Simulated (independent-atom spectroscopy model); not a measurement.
Model calculation of the refractive index n = 1 − δ + i β from Henke atomic scattering factors, independent atoms; the tables cover 30 eV to 30 keV.

The intended calculation: Li₄HfO₄, density 4.542 g/cm³, photon energy 1486.7 eV.

Problem. This was typed. What does the program do?

```yaml
formula: Li4HfO4
density: -4.542   # g/cm3
photon_energy: 1486.7   # eV
```

Solution. It refuses the input: density must be positive. The density has a minus sign. The sound input gives δ = 2.580e-04 and β = 4.335e-05.
